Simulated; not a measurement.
CsCaH₃ (cubic perovskite, Pm-3m) at seven volumes, r²SCAN in a plane-wave PAW code, scaled uniformly. One row is withheld.

```json
[
 {"V (Å³/atom)": "17.751", "P (GPa)": "2.79", "gap on the k-mesh (eV)": "3.53"},
 {"V (Å³/atom)": "18.337", "P (GPa)": "1.72", "gap on the k-mesh (eV)": "3.57"},
 {"V (Å³/atom)": "18.922", "P (GPa)": "0.80", "gap on the k-mesh (eV)": "3.61"},
 {"V (Å³/atom)": "19.507", "P (GPa)": "0.00", "gap on the k-mesh (eV)": "3.64"},
 {"V (Å³/atom)": "20.092", "P (GPa)": "-0.70", "gap on the k-mesh (eV)": "3.67"},
 {"V (Å³/atom)": "20.677", "P (GPa)": "-1.30", "gap on the k-mesh (eV)": "3.69"},
 {"V (Å³/atom)": "21.263", "P (GPa)": "?", "gap on the k-mesh (eV)": "?"}
]
```

### Question
Fit the shown pressures and predict the withheld one.

### Answer
P = (3/2)B₀(x^(7/2) − x^(5/2))[1 + (3/4)(B′ − 4)(x − 1)] with x = (V₀/V)^(2/3). Least squares on the six rows gives V₀ = 19.506 Å³/atom, B₀ = 24.9 GPa, B′ = 3.71. At V = 21.263, x = 0.9441 and P = -1.83 GPa. The run itself gave -1.82 GPa.

### Question
Do the same for the gap.

### Answer
A parabola in y = ln(V/V₀) gives E_g = 3.64 + (1.0)y + (-2)y² eV; at y = 0.0862 that is 3.71 eV. The run gave 3.71 eV.

The workflow started from a Materials Project entry (that database holds measured and hypothetical structures alike); the Crystallography Open Database copy checked does not list it. Its standing as an ambient phase is unchecked. The r²SCAN relaxation kept the symmetry of its start; whether a distortion lowers the energy is not shown. Spin–orbit coupling is left out wherever it is not named.

Potentials: the later of the program's two PAW sets.
